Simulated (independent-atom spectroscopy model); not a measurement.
Simulated for a thin specimen: atoms × partial cross section (first Born approximation, Dirac-Hartree-Slater continuum), single scattering, no white lines or giant resonances. Listed are K, p, d and f edges from 35 to 3200 eV; where a pair is split by more than 0.35 of the window only the lower edge is given, and overlap of windows is ignored. Conditions: 80 keV beam, collection semi-angle 20 mrad, window 100 eV.

Q: Every element of the compound shows at least one peak. Which elements are present, and in what ratio?

```
edge (eV)  relative intensity
       38               100.0
      212                 8.1
      381                 1.8
      532                 4.0
     1662                0.35
     2107               0.059
```

In this model the signal per atom, relative to the largest, is 1.00 for the peak at 38, 0.0199 for the peak at 532.

A: HfO₂. Assignments: 38 Hf O2, 212 Hf N4,5, 381 Hf N3, 532 O K, 1662 Hf M5, 2107 Hf M3. Intensity over signal per atom gives Hf 100.0/1.00 ≈ 100, O 4.0/0.0199 ≈ 200, in the ratio 1 : 2.
